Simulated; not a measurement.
**FrF in the CsCl-type structure**

Method: PBE, scalar-relativistic; no spin polarisation; PAW, 600 eV, 10×10×10 k-mesh, Gaussian smearing of 0.05 eV. The datasets are the program's generated set soft_2.

```
Fr F
1.0
     3.81520    0.00000    0.00000
     0.00000    3.81520    0.00000
     0.00000    0.00000    3.81520
Fr F
1 1
Direct
  0.00000 0.00000 0.00000
  0.50000 0.50000 0.50000
```

The cell came from substitution into a structure type; whether the compound takes it is for experiment to say.

The cell is relaxed to zero pressure at this level.

The cell has space group Pm-3m (read at 0.01 Å). In it the stress is 0.01, 0.01, 0.01, 0.00, 0.00, 0.00 GPa and the largest force component 0.000 eV/Å. Each change below starts from this cell, without further relaxation. Stress is in GPa, positive in compression, in the order xx, yy, zz, yz, xz, xy; energies are counted from the cell above.

Task: What happens when atom 1 (Fr) is moved by 0.08 Å along x?

Result: The energy changes by 0.2 meV per cell, and the force on it along the shift is -0.0061 eV/Å (−F/u = 0.08 eV/Å²). Stress: 0.05, 0.03, 0.03, 0.00, 0.00, 0.00.
```
atom  Fx (eV/Å)     Fy     Fz
 Fr1     -0.006  0.000  0.000
  F2      0.006  0.000  0.000
```

Task: One atom was moved along a Cartesian axis, and these forces appeared. Which atom, and about how far?
```tsv
atom	Fx (eV/Å)	Fy	Fz
Fr1	0.000	0.006	0.000
F2	0.000	-0.006	0.000
```

Result: Atom 2 (F) is moved by 0.08 Å along y; the energy changes by 0.2 meV per cell. Moving the other atom the opposite way is the same thing.

Task: What stress follows from an engineering strain of 2 % in xz, atoms carried along?

Result: 0.02, 0.01, 0.02, 0.00, 0.03, 0.00 GPa; the energy changes by -0.1 meV per cell. The gap on the mesh goes from 4.89 eV to 4.87 eV.

Task: What stress follows from an engineering strain of 3 % in zz, atoms carried along?

Result: -0.02, -0.02, -1.73, 0.00, 0.00, 0.00 GPa; the energy changes by 9.3 meV per cell. The gap on the mesh goes from 4.89 eV to 4.72 eV.
The change of the stress over the strain gives a clamped-atom stiffness of about 58 GPa for this component, a secant value that lies under the elastic constant in tension and over it in compression, by several per cent for each per cent of strain.
In a harmonic crystal the energy would rise by V(½Cε² − σ₀ε), with σ₀ the stress of the unstrained cell, = 9.0 meV, close to the run's value; the rest has the sign of the anharmonic part, which a secant stiffness overstates.

Task: All atoms and the cell are disturbed at random:
```
CELL_PARAMETERS angstrom
3.83800 0.00133 -0.03021
0.00133 3.78000 -0.02325
-0.03021 -0.02325 3.80204
ATOMIC_POSITIONS crystal
Fr 0.98374 0.00964 0.99414
F 0.51626 0.49036 0.50586
```
Give the energy change, the stress and the forces.

Result: 2.7 meV per cell; stress -0.20, 0.73, 0.35, -0.04, 0.02, -0.05 GPa. The gap on the mesh goes from 4.89 eV to 4.92 eV.
| atom | Fx (eV/Å) | Fy | Fz |
| --- | --- | --- | --- |
| Fr1 | 0.015 | -0.009 | 0.009 |
| F2 | -0.015 | 0.009 | -0.009 |

Task: All atoms and the cell are disturbed at random:
```
CELL_PARAMETERS angstrom
3.77946 0.02400 0.07119
0.02400 3.83911 0.01063
0.07119 0.01063 3.78873
ATOMIC_POSITIONS crystal
Fr 0.01722 0.00922 0.01746
F 0.48278 0.49078 0.48254
```
Give the energy change, the stress and the forces.

Result: 2.8 meV per cell; stress 0.85, -0.17, 0.70, 0.07, 0.14, 0.06 GPa. The gap on the mesh goes from 4.89 eV to 4.94 eV.
```
atom  Fx (eV/Å)      Fy      Fz
 Fr1     -0.009  -0.006  -0.010
  F2      0.009   0.006   0.010
```

Kohn–Sham gaps of semilocal functionals lie under measured ones, often by a third or more. Scalar-relativistic only: spin–orbit splittings of the heavy atoms' levels are missing.

Timing: 7 timed runs behind this (PBE single point; inputs of 2 atoms) needed 16 to 99 s of wall time each (median 24 s), on 2 threads (processor not recorded). The program was a development build.
